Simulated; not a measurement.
K₃Sn: reading a single point

```
CELL_PARAMETERS angstrom
0.00000 4.19454 4.19454
4.19454 0.00000 4.19454
4.19454 4.19454 0.00000
ATOMIC_POSITIONS crystal
K 0.50000 0.50000 0.50000
K 0.75000 0.75000 0.75000
Sn 0.00000 0.00000 0.00000
K 0.25000 0.25000 0.25000
```

Single point with LDA, spin-orbit coupling. Cutoff 420 eV, PAW datasets, 7×7×7 Γ-centred k mesh, fermi-dirac filling (width 0.1 eV).

The state carries no moments; the state need not be the lowest.

Task: Is it stable against the elements?

Result: -0.09 eV an atom against the elements' usual phases (free molecules for gases, crystals otherwise, with no correction for O₂ or N₂), so it is bound against them; other compounds may still compete. Relaxing would lower it.

Task: Metal or insulator?

Result: It is a metal, with about 5.3 states/eV a cell as the mean within 0.25 eV of the Fermi level, mostly Sn p (88 %).

Task: How is the charge shared?

Result: Bader charges in e: K +0.56 to +0.59, Sn -1.71. In the mean K gives up most and Sn takes most.

Task: What does the stress say?

Result: The pressure is 0.4 GPa (compression positive), so with the atoms held at these fractions the cell is close to zero pressure.

Origin: a known structure type with other elements, at an estimated volume, so it need not be a known compound. Caveats: started without moments under time reversal, so no moment could form.

Time and hardware: the run behind this (4 atoms in its input) took 29 s of wall time on 2 threads (processor not recorded). The program was a development build.
